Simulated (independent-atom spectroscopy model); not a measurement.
## Angle-resolved photoemission from 17 nm ZnSe on Si

Calculated: angle-resolved photoelectron peak ratio of a uniform film on a substrate, with effective attenuation lengths from TPP-2M inelastic mean free paths (nominal band gaps) corrected for elastic scattering by the single-scattering albedo, Dirac-Hartree-Slater cross sections, magic-angle geometry in the dipole approximation. Angles are from the surface normal. Film ZnSe (4.89 g/cm³) on Si (2.33 g/cm³), photon energy 5414.7 eV, peaks Se 2p3/2 (film) and Si 1s (substrate).

Attenuation lengths: 5.49 nm for the film peak in the film, 5.00 nm for the substrate peak in the film and 6.42 nm in the substrate.

The ratio is R = R∞·[1 − exp(−d/(L_f cos θ))]/exp(−d/(L_s cos θ)), with L_f and L_s the first two lengths and R∞ = 0.4460 the ratio of the bulk signals, which holds the third.

```tsv
emission angle (°)	film/substrate ratio
0	12.8
10	13.5
20	16.0
30	22.0
40	37.1
45	54.0
50	87.8
55	167
```
